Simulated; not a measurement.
Energy ranking of ZrTiO3 structures

All numbers below come from an electronic-structure code, DFT PBE, scalar-relativistic, plane waves, PAW. All cells share a 420 eV cutoff and Γ-centred k meshes spaced at most about 0.3 Å⁻¹ (about 0.25 or finer for metals, 2π included). Spin is collinear in cells that carry moments; the others ran without spin or lost their moments.

Energies over the elements count from the elements' standard structures at the same level (O₂ as a molecule), with no fitted energy shifts.

All energies are static (0 K, no zero-point motion). Larger cells and other orderings weren't all tried, so the list isn't exhaustive. In such compounds of Ti a zero gap at this level may well be an artefact, since no Hubbard U is applied. A magnetic state wasn't ruled out in cells without spin, among them P4/mbm. The magnetic state reached may not be the lowest.

Invented guesses were relaxed alike, and ends that match in structure, energy and magnetic state were merged. ΔE counts from the first row. Coordination counts O atoms around Ti and Zr (those within 1.25 times the shortest such distance or 1.15 times the sum of covalent radii; a plus sign parts nearer from farther groups). The ends were matched against large subsets of the Crystallography Open Database and the Materials Project, so a missing match doesn't prove that a structure is unreported.

```csv
#,reached from,type and space group,atoms,Å³/atom,coordination,ΔE (meV/atom),gap on mesh (eV),moments,in databases
1,a cell proposed by chemical analogy,Cmcm (No. 63),10,10.6,"Zr 8, Ti 6",0,0.00,"parallel, 0.1 μB",no match
2,TiPN3 type (Amm2),Amm2 (No. 38),5,17.9,"Zr 4, Ti 5",214,0.00,"parallel, 0.5 μB",no match
3,NaTaO3 type (P4/mbm),P4/mbm (No. 127),10,10.9,"Zr 4+4, Ti 6",306,0.00,none,no match
```

The lowest: Space group Cmcm (No. 63), orthorhombic, a = 3.068 Å, b = 9.968 Å, c = 6.926 Å. Zr is surrounded by 6 O at 2.17–2.25 Å, 2 O at 2.43 Å, 2 Ti at 2.96 Å, 2 Zr at 3.07 Å, 1 O at 3.45 Å and 4 Ti at 3.47 Å; around Ti lie 6 O at 2.03–2.13 Å, 2 Zr at 2.96 Å, 2 Ti at 3.07 Å, 2 Ti at 3.46 Å and 4 Zr at 3.47 Å; O on a site of symmetry m2m is surrounded by 2 Ti at 2.03 Å and 2 Zr at 2.17 Å; O on a site of symmetry m is surrounded by 2 Ti at 2.13 Å, 2 Zr at 2.25 Å and 1 Zr at 2.43 Å. Its energy over the elements is −2.92 eV/atom. Whether it is stable depends on the other phases of the system, which aren't compared here. An observed structure of this formula, if there is one, may be missing.

```cif
data_structure
_symmetry_space_group_name_H-M 'Cmcm'
_symmetry_Int_Tables_number 63
_cell_length_a 3.0677
_cell_length_b 9.9678
_cell_length_c 6.9259
_cell_angle_alpha 90.000
_cell_angle_beta 90.000
_cell_angle_gamma 90.000
_cell_volume 211.78
loop_
_atom_site_label
_atom_site_type_symbol
_atom_site_symmetry_multiplicity
_atom_site_Wyckoff_symbol
_atom_site_fract_x
_atom_site_fract_y
_atom_site_fract_z
_atom_site_occupancy
Zr1 Zr 4 c 0.50000 0.25954 0.75000 1
Ti1 Ti 4 a 0.00000 0.00000 0.50000 1
O1 O 4 c 0.00000 0.10553 0.75000 1
O2 O 8 f 0.50000 0.14274 0.44216 1
```

The second: Space group Amm2 (No. 38), orthorhombic, a = 2.973 Å, b = 5.945 Å, c = 10.116 Å. Zr has 2 O at 2.00 Å, 2 O at 2.18 Å and 2 Zr at 2.97 Å; Ti is surrounded by 1 O at 1.87 Å and 4 O at 2.04 Å; O on a site of symmetry m has 1 Zr at 2.00 Å and 2 Ti at 2.04 Å; O on a site of symmetry mm2 is surrounded by 1 Ti at 1.87 Å and 2 Zr at 2.18 Å. Counting O atoms around Ti and Zr, the first has Zr 8, Ti 6 and the second has Zr 4, Ti 5. Cells relaxed within their symmetry can be saddle points. Some candidate types were left out of the draw beforehand, so a known form may be missing.
